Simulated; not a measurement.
## How far is this Si4Te from the hull?

These are results of DFT PBE, scalar-relativistic, plane waves, PAW, not measurements. All cells share a 420 eV cutoff and Γ-centred k meshes spaced at most about 0.3 Å⁻¹ (about 0.25 or finer for metals, 2π included). No spin polarisation.

Energies over the elements count from the elements' standard structures at the same level, with no fitted energy shifts.

These are static total energies at zero pressure. These runs have no spin–orbit coupling, which can matter for Te. The reference form of Te is held partly by dispersion forces, which this level lacks.

The competitors are the elements and 1 reference phase of this chemical system (from databases or known types: SiTe), relaxed at the same level; some compounds that the Crystallography Open Database lists (SiTe2) aren't among them, so the margin is a lower bound.

The candidate was reached from: random cell.

```
CELL_PARAMETERS angstrom
4.81402 0.00000 0.00000
-2.40701 4.16907 0.00000
0.00000 0.00000 4.95867
ATOMIC_POSITIONS crystal
Si 0.33333 0.66667 0.50000
Si 0.66667 0.33333 0.50000
Si 0.33333 0.66667 0.00000
Si 0.66667 0.33333 0.00000
Te 0.00000 0.00000 0.50000
```

Task: Is it stable, and against what?

Result: Not stable. Its formation energy is 0.556 eV/atom. The lowest competing mixture at this composition is this:

```csv
phase,space group,source,share of atoms,ΔE_f (eV/atom)
Si,-,element,0.8000,-0.0007
Te,-,element,0.2000,0.000
```

The lowest database cell of Si (-0.0007) lies slightly below the reference, hence the non-zero entry.

The mixture lies at -0.001 eV/atom, and the candidate lies at least 0.56 eV/atom above it. The candidate matches no cell in the subsets of the Crystallography Open Database and the Materials Project at hand. The margin is far too high for a likely synthesis. Shaken at random and relaxed again it fell by 234 meV/atom, so it probably isn't a firm minimum. It holds Si–Si chains (shortest 2.48 Å).
